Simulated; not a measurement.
Clean, relaxed (100) surface of Li, space group Im-3m (No. 229) (top face towards +c; held atoms: 1, 2, 3, 4, 5, 6, 7, 8):

```
Li
1.0
     6.65010    0.00000    0.00000
     0.00000    6.65010    0.00000
     0.00000    0.00000   20.98758
Li
16
Cartesian
  1.6625 4.9876 8.0000
  1.6625 1.6625 8.0000
  4.9876 4.9876 8.0000
  4.9876 1.6625 8.0000
  3.3251 3.3251 9.6625
  3.3251 0.0000 9.6625
  0.0000 3.3251 9.6625
  0.0000 0.0000 9.6625
  4.9876 1.6625 11.4086
  4.9876 4.9876 11.4086
  1.6625 1.6625 11.4086
  1.6625 4.9876 11.4086
  0.0000 0.0000 13.2953
  0.0000 3.3251 13.2953
  3.3251 0.0000 13.2953
  3.3251 3.3251 13.2953
```

Method: DFT PBE+D3(BJ), scalar-relativistic, plane waves, PAW. Settings: cutoff 420 eV, Γ-centred mesh 3×3×1 on the computed 22-atom cell, Gaussian smearing of 0.10 eV; no spin polarisation. The cell repeats along c with a dipole correction in the vacuum.

CH3CN is put on the top face, one molecule per 44.2 Å², and relaxed from 3 starts; the cell is lengthened along c to keep the vacuum. E_ads is per molecule, from the clean relaxed slab and the free relaxed molecule; negative means bound; no zero-point or thermal terms, forces under 0.04 eV/Å, and the free molecule is spin-polarised where open-shell. Heights count from the highest slab atom. Δp counts per cell along +c.

| start | E_ads (eV) | molecule | lowest atom's height (Å) | shortest contact | Δφ top (eV) | Δp (e·Å) |
| --- | --- | --- | --- | --- | --- | --- |
| heteroatom down, lowest atom N over a hollow over Li site | -1.73 | whole | 0.15 | N–Li 1.97 Å | -0.22 | +0.041 |
| upright, lowest atom H over a top Li site | -0.60 | whole | 1.46 | N–Li 2.00 Å | -1.51 | +0.362 |
| flat, lowest atom H over a bridge Li-Li site | -0.60 | whole | 1.45 | N–Li 1.99 Å | -1.49 | +0.355 |

Each end is the local minimum that its start leads to.

Spin polarisation was left out, and a magnetic state may lie lower.

Wall time of the runs, where recorded: PBE+D3(BJ) cell relaxation, 1.9 s on one thread; PBE+D3(BJ) single point (3 runs, 6 to 22 atoms), 6.4 to 16 s each on 2 threads; PBE+D3(BJ) relaxation (4 runs, 16 to 22 atoms), 10 s to 12 min each on 2 threads. They ran on various Intel Xeon processors. Launch command of the longest: `dft run input.yaml --threads 2 --pin off --max-ram 6144MiB --backend cpu --events-out ev --progress --plain --runs-dir out`. Each time covers all that its run computed. The hosts were shared, and the program was a development build.
